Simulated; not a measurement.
Polymorphs of BeS, each relaxed with r²SCAN (plane waves, PAW):

A: wurtzite (P6_3mc), a = b = 3.4339 Å, c = 5.6609 Å, α = β = 90.00°, γ = 120.00°

B: P6_422, a = b = 3.4499 Å, c = 7.8318 Å, α = β = 90.00°, γ = 120.00°

C: NiAs type (P6_3/mmc), a = 3.3000 Å, b = 3.3000 Å, c = 5.2547 Å, α = 90.00°, β = 90.00°, γ = 120.00°

D: rock salt (Fm-3m), a = b = c = 4.634 Å, α = β = γ = 90.00°

### Question
Order them by energy per atom at 0 K (lowest first) at the level r²SCAN.

### Answer
A (+0 meV/atom), B (+337 meV/atom), C (+567 meV/atom), D (+611 meV/atom)

### Question
Give each one's gap.

### Answer
A 4.09 eV; B 3.17 eV; C 1.80 eV; D 1.33 eV.

Typed or built starts, not in the databases checked: A; B; C; D. All cells were relaxed under the symmetry of their starts (and spin orders); stability against distortions was not tested throughout.

Energies hold the estimated change up to a 700 eV cutoff; steps of a few meV lie near the error of the meshes.

Potentials: the earlier of the program's two PAW sets.
